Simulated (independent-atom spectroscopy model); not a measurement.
Simulated ion backscattering from a thin film (Rutherford cross sections with L'Ecuyer screening, mean atomic weights, no energy loss or resonances); ideal resolution, and atoms about as light as the ion give no peak. Conditions: 2 MeV ⁴He ions, scattering angle 170°.

Question: Which composition gives this spectrum?

| energy (keV) | relative intensity |
| --- | --- |
| 1755 | 83.9 |
| 1784 | 52.3 |
| 1845 | 100.0 |

In this model the signal per atom, relative to the largest, is 0.419 for the peak at 1755, 0.523 for the peak at 1784, 1.00 for the peak at 1845.

A. LaSb₂Au
B. La₃Sb₄Au₃
C. La₂SbAu₃
D. LaSbAu

Answer: A. Assignments: 1755 Sb, 1784 La, 1845 Au. Intensity over signal per atom gives Sb 83.9/0.419 ≈ 200, La 52.3/0.523 ≈ 100, Au 100.0/1.00 ≈ 100, in the ratio 2 : 1 : 1.
